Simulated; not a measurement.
Relaxed candidate structures of CrI$_{3}$:

A. P6/mmm (No. 191), hP4, AFLOW prototype A3B_hP4_191_bc_a (as in Li3N); a = b = 5.4178 Å, c = 5.3434 Å, α = β = 90.00°, γ = 120.00°; I 1b (0.000, 0.000, 0.500); I 2c (0.333, 0.667, 0.000); Cr 1a (0.000, 0.000, 0.000); ferromagnetic

B. Immm (No. 71), oI8; a = 3.8095 Å, b = 5.5541 Å, c = 12.1302 Å, α = β = γ = 90.00°; Cr 2c (0.000, 0.000, 0.500); I 2b (0.500, 0.000, 0.000); I 4j (0.000, 0.500, 0.155); ferromagnetic

C. I4/mmm (No. 139), tI8; a = 4.357 Å, b = 4.357 Å, c = 14.420 Å, α = 90.00°, β = 90.00°, γ = 90.00°; I 2b (0.000, 0.000, 0.500); I 4d (0.000, 0.500, 0.250); Cr 2a (0.000, 0.000, 0.000); ferromagnetic

D. P4/mmm (No. 123), tP4; a = b = 5.648 Å, c = 3.727 Å, α = β = γ = 90.00°; I 1c (0.500, 0.500, 0.000); I 2e (0.000, 0.500, 0.500); Cr 1a (0.000, 0.000, 0.000); ferromagnetic

Problem. Put the candidates in order of energy per atom, lowest first, for PBEsol (plane waves to 420 eV, PAW, scalar-relativistic).

Solution. B (reference), A (+0.39 eV/atom), C (+0.69 eV/atom), D (+0.88 eV/atom)

Probably no minimum, since a slightly shaken restart fell lower: P6/mmm, hP4, AFLOW prototype A3B_hP4_191_bc_a (as in Li3N), ferromagnetic (by 0.28 eV/atom, to Pmc2₁).  2 generated cells of layers, chains or molecules, poorly bound without dispersion, are left out. Each run could gain symmetry but not lose that of its start, so entries can be saddle points. Known forms of CrI3 include space group No. 148. That form is not among the structures calculated here. All of these are generated cells (placed on structure types, drawn at random, substituted or restacked) that were not matched to a known phase here. Each structure is listed in the lowest spin state found for it. Energies are at zero temperature and pressure, without zero-point motion. Each cell has its own k-point mesh; energy differences are given only to the digits this allows. Spin states reached: ferromagnetic; spin orders were not searched systematically. Without a van der Waals term the distances between weakly bound units are poorly fixed.
